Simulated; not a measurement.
SrCl2 (fluorite, Fm-3m), a = b = c = 6.8003 Å, α = β = γ = 90.00°; the cell used has 3 atoms.

Relaxed with LDA.

Decompose the optical modes at the zone centre into irreducible representations, and say which are infrared and Raman allowed.

Point group m-3m: Γ_opt = T1u + T2g. Infrared: T1u. Raman: T2g.

Assign frequencies (DFPT, DFT-LDA with PAW potentials; without the LO–TO term).

T1u 155, T2g 191 cm⁻¹.

Symmetry was held in the LDA relaxation; phonons on a q-mesh show no instability.

Potentials: the later of the program's two PAW sets.
